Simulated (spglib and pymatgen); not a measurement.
## KIO$_{3}$: a form to analyse

A powder of KIO3 is trigonal.

Simulated powder pattern, Cu Kα, λ = 1.54184 Å (kinematic, ideal powder, no thermal factors, no anomalous dispersion; the 18 strongest lines at most, above 1 %, up to 2θ = 90°):

| 2θ (°) | I/Imax (%) |
|---|---|
| 20.02 | 97 |
| 28.12 | 100 |
| 28.78 | 85 |
| 40.68 | 59 |
| 45.29 | 18 |
| 46.17 | 19 |
| 49.36 | 20 |
| 50.59 | 32 |
| 51.00 | 16 |
| 58.15 | 15 |
| 59.62 | 18 |
| 66.16 | 20 |
| 67.19 | 16 |
| 74.68 | 8.0 |
| 79.36 | 11 |
| 80.96 | 9.3 |
| 81.92 | 10 |
| 82.24 | 8.7 |

Task: What lattice and cell parameters give these lines?

Result: Centring R, a = 6.203 Å, b = 6.203 Å, c = 7.864 Å, α = 90.00°, β = 90.00°, γ = 120.00°. Lines: 20.02° (1 0 -1 1), 28.12° (0 1 -1 2), 28.78° (1 1 -2 0), 40.68° (2 0 -2 2), 45.29° (1 1 -2 3), 46.17° (2 1 -3 1), 49.36° (1 0 -1 4), 50.59° (1 2 -3 2), 51.00° (3 0 -3 0), 58.15° (0 2 -2 4), 59.62° (2 2 -4 0), 66.16° (2 1 -3 4), 67.19° (3 1 -4 2), 74.68° (0 4 -4 2), 79.36° (1 1 -2 6), 80.96° (1 3 -4 4), 81.92° (2 3 -5 2), 82.24° (4 1 -5 0). The structure behind the pattern has space group R3m, hexagonal axes (No. 160); the lines alone need not fix it.

Structure: Materials Project mp-552729, relaxed with DFT. (spglib and pymatgen; tolerance 0.01 Å.)
